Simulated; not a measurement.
Ga2OS2:
```xyz
5
Lattice="3.3638 0.0000 0.0000 -1.6819 2.9132 0.0000 0.0000 0.0000 37.0000" Properties=species:S:1:pos:R:3 pbc="T T F"
O      0.0000     1.9421    15.7353
Ga     1.6819     0.9711    16.2479
S      1.6819     0.9711    18.4667
Ga     0.0000     0.0000    20.0171
S      0.0000     1.9421    21.2647
```
The layer is periodic in x and y and isolated along z.

Relaxed with r²SCAN+D4.

Q: All from the unnamed program at the r²SCAN+D4 level (PAW), unless another level is named. Give the electronic character.

A: metallic.

Q: What about the work function?

A: 6.57 from the upper, 4.26 eV from the lower vacuum level.

Q: Next, the gap with spin–orbit coupling?

A: none.

Space group P3m1 (polar In2Se3 (zinc-blende-like, planes O-Ga-S-Ga-S)-type). The layer was typed in or built on a layer type; whether it exists free-standing was not checked. Symmetry was held in the r²SCAN+D4 relaxation; its stability against distortions is not shown here. Scalar-relativistic: spin–orbit coupling is off unless named, which matters more the heavier the elements.

Potentials: the later of the program's two PAW sets.
